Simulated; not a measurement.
Total density of states per atom from plane-wave PAW PBE, in 0.25 eV bins, energy from the Fermi level:

```
E (eV) | states/eV/atom
    -7.85 |  0.02
    -7.60 | # 0.06
    -7.35 | ## 0.11
    -7.10 | ###### 0.34
    -6.85 | ############### 0.94
    -6.60 | ######## 0.50
    -6.35 | ####### 0.40
    -6.10 | ########## 0.62
    -5.85 | ############ 0.74
    -5.60 | ########### 0.65
    -5.35 | ################# 1.05
    -5.10 | ############### 0.95
    -4.85 | ######## 0.50
    -4.60 | ################# 1.05
    -4.35 | ############################## 1.84
    -4.10 | ############################ 1.71
    -3.85 | ######################## 1.46
    -3.60 | ###################### 1.35
    -3.35 | ###################### 1.34
    -3.10 | ####################### 1.43
    -2.85 | ############################# 1.78
    -2.60 | ############################# 1.80
    -2.35 | ######################### 1.54
    -2.10 | #################### 1.25
    -1.85 | ################# 1.05
    -1.60 | ################ 1.01
    -1.35 | ## 0.14
    -1.10 | # 0.04
    -0.85 | ## 0.10
    -0.60 | ##### 0.33
    -0.35 | ############ 0.71
    -0.10 | ####### 0.46
     0.15 | ###### 0.36
     0.40 | ##### 0.33
     0.65 | ##### 0.31
     0.90 | ##### 0.28
     1.15 | #### 0.25
     1.40 | ####### 0.45
     1.65 | ######### 0.55
     1.90 | ######## 0.52
     2.15 | ###### 0.34
     2.40 | #### 0.23
     2.65 | ### 0.20
     2.90 | #### 0.22
     3.15 | ###### 0.35
     3.40 | ######## 0.51
     3.65 | ###### 0.38
     3.90 | ###### 0.36
     4.15 | ###### 0.38
     4.40 | ####### 0.41
     4.65 | ####### 0.43
```

Question: Pick the material that matches.
(A) ScPd3C, anti-perovskite
(B) AlBPd3, cubic perovskite
(C) Pd, simple cubic
(D) TiAlB, Cmcm (Al on 4c, B on 4c, Ti on 4c)

Answer: B, AlBPd3, cubic perovskite. Within 0.5 eV of the Fermi level: Pd 4d 46 %, Al 3p 25 %, B 2p 19 %. Projections are on Löwdin-orthogonalised atomic valence shells; empty p or d shells of many metals are not among them.

Space group Pm-3m (cubic perovskite). The start of the workflow was typed in or built on a structure type; neither database checked (COD, Materials Project) lists it. Whether it is the stable phase at ambient conditions was not checked. The PBE relaxation kept the symmetry of its start; whether a distortion lowers the energy is not shown. No spin polarisation was allowed. Scalar-relativistic: spin–orbit coupling is off unless named, which matters more the heavier the elements.

Potentials: the earlier of the program's two PAW sets.
